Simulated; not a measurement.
**Is this Ca₂Cl stable against decomposition?**

Method: DFT PBE, scalar-relativistic, plane waves, PAW. All cells share a 420 eV cutoff and Γ-centred k meshes spaced at most about 0.3 Å⁻¹ (about 0.25 or finer for metals, 2π included). No spin polarisation.

Energies over the elements count from the elements' standard structures at the same level (Cl₂ as a molecule), with no fitted energy shifts.

Temperature and zero-point effects are left out. In Ca2Cl R-3m an odd number of electrons in the primitive cell allows no gap without spin; a larger cell or a magnetic state could open one. A magnetic state wasn't ruled out in cells without spin, among them Ca2Cl R-3m.

The competitors are the elements and 2 reference phases of this chemical system (from databases or known types: CaCl, CaCl2), relaxed at the same level; other known phases may be missing.

The candidate was reached from: 3-, 6-connected net.

```
Ca Cl
1.0
     5.50584    3.17880    3.14488
    -5.50584    3.17880    3.14488
     0.00000   -6.35760    3.14488
Ca Cl
6 3
Direct
  0.21673 0.60110 0.21673
  0.21673 0.21673 0.60110
  0.60110 0.21673 0.21673
  0.78328 0.39890 0.78328
  0.39890 0.78328 0.78328
  0.78328 0.78328 0.39890
  0.50000 0.50000 0.00000
  0.00000 0.50000 0.50000
  0.50000 0.00000 0.50000
```

Question: Where does it stand against these competitors?

Answer: Not stable. Its formation energy is -0.795 eV/atom. The lowest competing mixture at this composition is this:

```tsv
phase	space group	source	share of atoms	ΔE_f (eV/atom)
Ca	-	element	0.5000	0.000
CaCl2	Pnnm (No. 58)	COD	0.5000	-2.449
```

The mixture lies at -1.224 eV/atom, and the candidate lies 0.43 eV/atom above it. The candidate matches no cell in the subsets of the Crystallography Open Database and the Materials Project at hand. The margin is far too high for a likely synthesis.
